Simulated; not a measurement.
# LaTe₂: computed property card

LaTe2:
Space group P4/nmm, origin choice 1 (No. 129); a = 4.5686 Å, b = 4.5686 Å, c = 9.2729 Å, α = 90.00°, β = 90.00°, γ = 90.00°

```tsv
atom	site	symmetry	x	y	z
Te	2a	-4m2	0.0000	0.0000	0.0000
Te	2c	4mm	0.0000	0.5000	0.3664
La	2c	4mm	0.5000	0.0000	0.2733
```

Space group P4/nmm (No. 129); conventional cell a = b = 4.569 Å, c = 9.273 Å, α = β = γ = 90.00°.

Method: PBE in a plane-wave PAW code. Geometry: relaxed at this level of theory. Other levels are named where they apply.

Cell and energy:

```yaml
volume_per_atom: 32.26 Å³
density: 6.76 g/cm³
Formation energy from the elements (no fitted shifts): -135 kJ/mol of atoms
```

Electronic structure:

```yaml
electronic_character: metallic (no gap)
Density of states at the Fermi level: 0.21 states/eV per atom (mean over ±0.08 eV)
```

Mechanics:

```yaml
Bulk modulus (Birch–Murnaghan fit): 526 kbar
Pressure derivative B′: 4.2
```

The workflow started from an entry of the Crystallography Open Database (COD), which files this formula under 2 space groups. Its standing as an ambient phase is unchecked. The PBE relaxation kept the symmetry of its start; whether a distortion lowers the energy is not shown. The references are the lowest solids computed at this level, not always the standard phases. Spin–orbit coupling is left out wherever it is not named.

Potentials: the later of the program's two PAW sets.
